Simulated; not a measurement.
Si, first-principles data

Si:
```cif
data_Si8
_chemical_formula_sum 'Si8'
_space_group_name_H-M_alt 'P 1'
_space_group_IT_number 1
_cell_length_a 5.71842
_cell_length_b 5.71842
_cell_length_c 5.71842
_cell_angle_alpha 109.471
_cell_angle_beta 109.471
_cell_angle_gamma 109.471
loop_
_space_group_symop_operation_xyz
  'x, y, z'
loop_
_atom_site_label
_atom_site_type_symbol
_atom_site_fract_x
_atom_site_fract_y
_atom_site_fract_z
_atom_site_occupancy
Si1 Si 0.20430 0.20430 0.20430 1
Si2 Si 0.50000 0.00000 0.29570 1
Si3 Si 0.29570 0.50000 0.00000 1
Si4 Si 0.00000 0.29570 0.50000 1
Si5 Si 0.79570 0.79570 0.79570 1
Si6 Si 0.50000 0.00000 0.70430 1
Si7 Si 0.70430 0.50000 0.00000 1
Si8 Si 0.00000 0.70430 0.50000 1
```

Space group Ia-3 (No. 206); conventional cell a = b = c = 6.603 Å, α = β = γ = 90.00°.

Method: PBEsol (plane waves, PAW). The cell and atoms are relaxed at this level. Other levels are named where they apply.

### Cell and energy

```json
{
 "volume_per_atom": "17.99 Å³",
 "density": "2.59 g/cm³"
}
```

### Electronic structure

```json
{
 "electronic_character": "metallic (no gap)",
 "Density of states at the Fermi level": "0.09 states/eV per atom (mean over ±0.08 eV)"
}
```

### Mechanics

```json
{
  "Bulk modulus (Birch–Murnaghan fit)": "90.0 GPa",
  "Pressure derivative B′": "4.1",
  "Elastic constants (relaxed ions, GPa)": "C11 = 171, C12 = 49.6, C44 = 60.6",
  "mechanical_stability": "stable (all eigenvalues of C positive)",
  "hill_bulk_and_shear_moduli": "90.2 and 60.7 GPa",
  "Young's modulus": "149 GPa",
  "Poisson's ratio": "0.23",
  "debye_temperature_from_the_elastic_constants": "609 K"
}
```

### Phonons

```json
{
 "highest_zone_centre_frequency": "456 cm⁻¹",
 "zone_centre_stability": "no imaginary mode at Γ",
 "dynamical_stability_on_the_path": "stable (no imaginary branch)",
 "zero_point_energy": "55.5 meV/atom",
 "Vibrational entropy at 300 K": "22.3 J/(K·mol of atoms)"
}
```

The workflow started from an entry of the Crystallography Open Database (COD), which files this formula under 3 space groups. It is not the phase usual at ambient conditions (space group No. 227). Symmetry was held in the PBEsol relaxation. As this level gives no gap, shear constants depend on the k-mesh and smearing (Fermi–Dirac, 0.1 eV here). As this level gives no gap, phonon frequencies hold no LO–TO term and depend on the k-mesh and smearing (Fermi–Dirac, 0.1 eV here).

Potentials: the earlier of the program's two PAW sets. The files were generated under PBE; for other functionals the program regenerates the frozen cores, and for LDA and PBEsol the local potential too.
